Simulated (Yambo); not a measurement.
Material: Cs3AlF6 (space group Fm-3m, No. 225); a = b = c = 6.541 Å, α = β = γ = 60.00° (10 atoms in the cell). The geometry is that of Materials Project entry mp-1113118, symmetrised and not relaxed again.

With LDA (pw.x of Quantum ESPRESSO, ONCV potentials, without SOC), the gap between the mesh's edge points (Γ → Γ) is 6.235 eV.

Q: Estimate the G0W0 gap between the same points from Yambo (2×2×2 Γ-centred k mesh, 285 bands and a 7 Ry block in the screening, 285 bands in G with the Bruneval-Gonze terminator, plasmon pole fitted at 27.2 eV).

A: The correction is 3.756 eV, giving 9.991 eV, 1.6 times the LDA value.  Nearest settings tried, and what they do to the gap: 221 bands in W, 221 bands in G: +29 meV; 6 Ry block (339 vectors against 459): +21 meV; 1×1×1 mesh: -55 meV. So the settings aren't converged at that level. The k mesh is coarse.
